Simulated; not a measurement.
Consider the following.

LiTaO3:
```yaml
crystal:
  lattice:
    - [2.56942, 1.48345, 4.58867]
    - [-2.56942, 1.48345, 4.58867]
    - [0.00000, -2.96691, 4.58867]
  atoms:
    - { symbol: Li, position: [0.28213, 0.28213, 0.28213] }
    - { symbol: Li, position: [0.78213, 0.78213, 0.78213] }
    - { symbol: Ta, position: [0.99905, 0.99905, 0.99905] }
    - { symbol: Ta, position: [0.49905, 0.49905, 0.49905] }
    - { symbol: O, position: [0.61726, 0.22519, 0.86456] }
    - { symbol: O, position: [0.22519, 0.86456, 0.61726] }
    - { symbol: O, position: [0.86456, 0.61726, 0.22519] }
    - { symbol: O, position: [0.11726, 0.36456, 0.72519] }
    - { symbol: O, position: [0.72519, 0.11726, 0.36456] }
    - { symbol: O, position: [0.36456, 0.72519, 0.11726] }
```

This is the PBEsol-relaxed structure. Cartesian axes are those of the cell as given.

Task: All from the unnamed program at the PBEsol level (PAW), unless another level is named. Predict the formation energy from the elements (no fitted shifts).

Result: -263 kJ/mol-atom.

Task: What about the HSE06 gap on the PBEsol cell?

Result: 5.37 eV.

Task: And the gap with spin–orbit coupling?

Result: 3.67 eV.

Task: Predict the valence-band maximum.

Result: off the standard path, at k = (0.135, 0.167, 0.177) in fractions of the reciprocal vectors.

Task: Predict the conduction-band minimum.

Result: at Γ.

Space group R3c. Symmetry was held in the PBEsol relaxation. The run is not spin-polarised. The references are the lowest solids computed at this level, not always the standard phases (solids in place of the gases). Spin–orbit coupling is left out wherever it is not named.

Potentials: the earlier of the program's two PAW sets. The files were generated under PBE; for other functionals the program regenerates the frozen cores, and for LDA and PBEsol the local potential too.
